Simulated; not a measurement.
## Sc₆Te₂Rh: vacancy hop by nudged elastic band

Input:

```yaml
crystal:
  lattice:
    - [3.85415941, 6.67559992, 0.0]
    - [-3.854161, 6.67560084, 0.0]
    - [0.0, 0.0, 7.666176]
  atoms:
    - { symbol: Sc, position: [0.23818101, 0.76176472, -0.00057544] }
    - { symbol: Sc, position: [0.75509073, -3.452e-05, -0.0056201] }
    - { symbol: Sc, position: [-0.00160817, 0.23888781, 0.00025152] }
    - { symbol: Sc, position: [0.61170437, 0.38916106, 0.24573173] }
    - { symbol: Sc, position: [0.39585058, -0.00432144, 0.25195748] }
    - { symbol: Sc, position: [-0.00114986, 0.60821111, 0.24700969] }
    - { symbol: Rh, position: [0.00139743, 0.00210986, 0.25225526] }
    - { symbol: Te, position: [0.67003809, 0.66354976, 0.00290651] }
    - { symbol: Sc, position: [0.23886764, 0.7591083, 0.49804935] }
    - { symbol: Sc, position: [0.75741616, -0.00223901, 0.49967655] }
    - { symbol: Sc, position: [-0.00130429, 0.24168333, 0.50216071] }
    - { symbol: Sc, position: [0.60597549, 0.39372316, 0.74942267] }
    - { symbol: Sc, position: [0.38913949, 0.00109901, 0.74875832] }
    - { symbol: Sc, position: [0.00016577, 0.61177218, 0.74896686] }
    - { symbol: Rh, position: [-0.00021025, 0.00220167, 0.752166] }
    - { symbol: Te, position: [0.32980458, 0.33529945, 0.50629124] }
    - { symbol: Te, position: [0.66799121, 0.66577448, 0.50189989] }
kpoints:
  mp_grid: { grid: [2, 2, 2] }
magnetization:
  spin_polarized: false
scf:
  occupations: { method: cold, width: 0.15 }
hamiltonian:
  pseudopotentials: { kind: paw }
  xc: pbe
basis:
  ecutwfc: 420
neb:
  images: 3
  relax_end_points: true
  climbing: true
  f_tol: 0.05
  max_iterations: 40
  order_check: false
  final_atoms:
    - { symbol: Sc, position: [0.23818101, 0.76176472, -0.00057544] }
    - { symbol: Sc, position: [0.75509073, -3.452e-05, -0.0056201] }
    - { symbol: Sc, position: [-0.00160817, 0.23888781, 0.00025152] }
    - { symbol: Sc, position: [0.61170437, 0.38916106, 0.24573173] }
    - { symbol: Sc, position: [0.39585058, -0.00432144, 0.25195748] }
    - { symbol: Sc, position: [-0.00114986, 0.60821111, 0.24700969] }
    - { symbol: Rh, position: [0.00139743, 0.00210986, 0.25225526] }
    - { symbol: Te, position: [0.67003809, 0.66354976, 0.00290651] }
    - { symbol: Sc, position: [0.23886764, 0.7591083, 0.49804935] }
    - { symbol: Sc, position: [0.75741616, -0.00223901, 0.49967655] }
    - { symbol: Sc, position: [-0.00130429, 0.24168333, 0.50216071] }
    - { symbol: Sc, position: [0.60597549, 0.39372316, 0.74942267] }
    - { symbol: Sc, position: [0.38913949, 0.00109901, 0.74875832] }
    - { symbol: Sc, position: [0.00016577, 0.61177218, 0.74896686] }
    - { symbol: Rh, position: [-0.00021025, 0.00220167, 0.752166] }
    - { symbol: Te, position: [0.33127568, 0.33103663, 1.00032366] }
    - { symbol: Te, position: [0.66799121, 0.66577448, 0.50189989] }
```

Launch command:

```bash
dft run input.yaml --threads 4 --pin off --max-ram 8192MiB --backend cpu --events-out ev --progress --plain --runs-dir out
```

Origin of the cell: a database entry, scaled a little.

The cell is 1×1×2 cells of Sc6Te2Rh with one Te taken out; atom 16 (Te) hops into the empty site, 3.79 Å away before the end points are relaxed. All atoms were shaken by about 0.02 Å first.

Output (shortened):

```
Warning: neb: disabling space-group detection — the band's intermediate images generally break the endpoint symmetry, so no spatial operation reduces the k-mesh or symmetrises the density, ex […]
Pseudopotentials: kind: paw
Pseudopotential: Sc, paw, valence charge 11, recommended cutoff 420 eV (normal), Sc.paw
Pseudopotential: Rh, paw, valence charge 17, recommended cutoff 420 eV (normal), Rh.paw
Pseudopotential: Te, paw, valence charge 16, recommended cutoff 420 eV (normal), Te.paw
Functional definition: PBE
  exchange = pbe_x(kappa = kappa, mu = beta*pi^2/3)
  correlation = pbe_c(beta = beta)
parallel-image band execution: 3 concurrent image workers
NEB image 0
Crystal: 17 atoms, lattice volume = 394.484 Å³
Basis set: ecut = 420 eV, 7723 PW (Γ), exchange–correlation on 108×108×108 points (8 copies of the dense FFT grid, shifted against one another)
[… 9 lines left out …]
Initial density: superposition of atomic densities (neutral atoms: chi_scale 0, normalization atom), corrected by the library's trained network
Functional: x = pbe(κ = 0.804, μ = 0.219515), c = pbe(β = 0.066725)
SCF iter   1: F=—  HF=-59385.905333 eV  Δρ=4.30e-3  dr2=1.50e-1
SCF iter   2: F=—  HF=-59385.897530 eV  S|Δr|=    0.00e0  Δρ=2.72e-3  dr2=7.50e-2
SCF iter   3: F=—  HF=-59385.884779 eV  S|Δr|=    0.00e0  Δρ=6.90e-4  dr2=5.24e-3
[… 3 lines left out …]
SCF iter   7: F=—  HF=-59385.883849 eV  S|Δr|=    0.00e0  Δρ=2.05e-5  dr2=3.41e-6
SCF iter   8: F=—  HF=-59385.883848 eV  S|Δr|=    0.00e0  Δρ=6.71e-6  dr2=2.95e-7
SCF iter   9: F=-59385.883848 eV  HF=-59385.883848 eV  S|Δr|=    0.00e0  Δρ=2.12e-6  dr2=2.65e-8
NEB iter   1: max|band force component| = 5.267e0 eV/Å  barrier→ = 4.3274 eV  barrier← = 4.3274 eV  Δτ_max = 0.2000 Å  (48 SCF iters)
NEB iter   2: max|band force component| = 2.265e0 eV/Å  barrier→ = 2.0164 eV  barrier← = 2.0165 eV  Δτ_max = 0.1820 Å  (24 SCF iters)
NEB iter   3: max|band force component| = 6.198e-1 eV/Å  barrier→ = 1.1637 eV  barrier← = 1.1637 eV  Δτ_max = 0.1027 Å  (26 SCF iters)
NEB iter   4: max|band force component| = 1.258e-1 eV/Å  barrier→ = 1.0363 eV  barrier← = 1.0363 eV  CI = image 2  Δτ_max = 0.0244 Å  (26 SCF iters)
NEB iter   5: max|band force component| = 6.521e-2 eV/Å  barrier→ = 1.0272 eV  barrier← = 1.0272 eV  CI = image 2  Δτ_max = 0.0058 Å  (21 SCF iters)
NEB iter   6: max|band force component| = 1.148e-2 eV/Å  barrier→ = 1.0264 eV  barrier← = 1.0264 eV  CI = image 2  Δτ_max = 0.0000 Å  (18 SCF iters)
--- NEB band (5 images, 6 band iterations, 163 SCF iterations, 68 more in tests of the images' electronic states and relaxations of end points) ---
  forward barrier  = 1.026379 eV
  backward barrier = 1.026404 eV
  lagrangian_above_aufbau_ev (what the smearing adds, to first order; not taken off the barriers): saddle image +0.008465 eV, end points +0.008028 and +0.008329 eV
  climbing image's point = of an order that was not read
  energies are F+E_penalty+E_count in eV, relative to image 0
  image     s (Å)  Δ vs image 0  max|band force component| (eV/Å)
      0    0.0000      0.000000                                 —
      1    1.1140      0.747353                          1.064e-2
  *   2    2.2279      1.026379                          1.148e-2
      3    3.3420      0.747139                          1.061e-2
      4    4.4561     -0.000025                                 —
```

The converged band:

```json
{"image": "0", "path over all atoms (Å)": "0.00", "ΔF (eV)": "0.000", "Te x": "0.00", "y": "4.45", "z (Å)": "3.83"}
{"image": "1", "path over all atoms (Å)": "1.11", "ΔF (eV)": "0.747", "Te x": "0.00", "y": "4.45", "z (Å)": "4.75"}
{"image": "2", "path over all atoms (Å)": "2.23", "ΔF (eV)": "1.026", "Te x": "0.00", "y": "4.45", "z (Å)": "5.75"}
{"image": "3", "path over all atoms (Å)": "3.34", "ΔF (eV)": "0.747", "Te x": "0.00", "y": "4.45", "z (Å)": "6.75"}
{"image": "4", "path over all atoms (Å)": "4.46", "ΔF (eV)": "0.000", "Te x": "0.00", "y": "4.45", "z (Å)": "7.66"}
```

Highest image (2), forces in eV/Å:

```xyz
17
Lattice="3.854 6.676 0.000 -3.854 6.676 0.000 0.000 0.000 7.666" Properties=species:S:1:pos:R:3:forces:R:3 pbc="T T T" image=2
Sc   -1.831    6.389   -0.006    0.000    0.007    0.003
Sc    2.595    5.060   -0.006    0.006   -0.003    0.003
Sc   -0.769    1.891   -0.006   -0.006   -0.004    0.003
Sc    0.948    6.871    1.916   -0.001    0.011    0.000
Sc    1.623    2.412    1.916    0.010   -0.005    0.000
Sc   -2.576    4.057    1.916   -0.010   -0.006    0.000
Rh   -0.002   -0.004    1.916    0.000    0.000    0.000
Te   -0.002    8.897    0.054    0.000    0.000    0.005
Sc   -1.831    6.389    3.837    0.000    0.007   -0.003
Sc    2.595    5.060    3.837    0.006   -0.003   -0.003
Sc   -0.769    1.891    3.837   -0.006   -0.004   -0.003
Sc    1.060    7.087    5.749   -0.006   -0.001    0.000
Sc    1.754    2.207    5.749    0.002    0.006    0.000
Sc   -2.819    4.045    5.749    0.004   -0.004    0.000
Rh   -0.002   -0.004    5.749    0.000    0.000    0.000
Te   -0.002    4.447    5.749    0.001    0.000    0.000
Te   -0.002    8.897    3.777    0.000    0.000   -0.005
```

Barrier of this path: 1.03 eV forwards, 1.03 eV backwards, after 6 band iterations.

Caveats: no moments, though an odd count or open d shells may carry them; no spin-orbit coupling, though heavy elements are present; the k mesh is coarse if the cell is a metal; a small cell with a neutral vacancy and no spin, whose shape can make like sites unlike; the cell is held at a rescaled volume, and strain moves barriers; the hop was drawn among near neighbours and need not be the easiest path; few images and a loose tolerance, and neither the top nor the ends were tested for their order.

It ran for 4 min on 4 threads of Arm Neoverse V1 (shared host), peak memory 2.4 GiB, from the program's own first density.
